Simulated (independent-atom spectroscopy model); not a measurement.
**X-ray reflectivity of WS₂ / TiO₂ / W / SnO₂ / SiO₂**

Simulated: specular X-ray reflectivity by Parratt recursion with Névot-Croce roughness and Henke factors; no beam divergence or background; θ is the grazing angle of incidence, not 2θ. Photon energy 6930.3 eV; layers from the top.

```
layer  density (g/cm³)  thickness (nm)  roughness of its top (nm)
  WS₂             6.73            5.31                       0.68
 TiO₂             3.73            2.33                       0.65
    W            18.38            1.67                       0.31
 SnO₂             6.33              12                       0.56
 SiO₂              2.2       substrate                       0.75
```

(θ (°), log₁₀ R): (0.100, -0.02), (0.150, -0.03), (0.200, -0.04), (0.250, -0.06), (0.300, -0.08), (0.350, -0.12), (0.400, -0.22), (0.450, -0.54), (0.500, -1.25), (0.550, -1.76), (0.600, -2.16), (0.650, -1.53), (0.700, -1.30), (0.750, -1.32), (0.800, -1.45), (0.850, -1.53), (0.900, -1.56), (0.950, -1.63), (1.000, -1.79), (1.050, -2.01), (1.100, -2.22), (1.150, -2.35), (1.200, -2.35), (1.250, -2.27), (1.300, -2.20), (1.350, -2.18), (1.400, -2.24), (1.450, -2.37), (1.500, -2.53), (1.550, -2.70), (1.600, -2.83), (1.650, -2.94), (1.700, -3.02), (1.750, -3.09), (1.800, -3.15), (1.850, -3.21), (1.900, -3.28), (1.950, -3.32), (2.000, -3.36), (2.050, -3.41)

The reflectivity stays below one half from 0.45° on. Away from its ends the grid shows 2 minima deeper than 0.02 in log₁₀ R, and log₁₀ R is -3.4 at 2.05°.
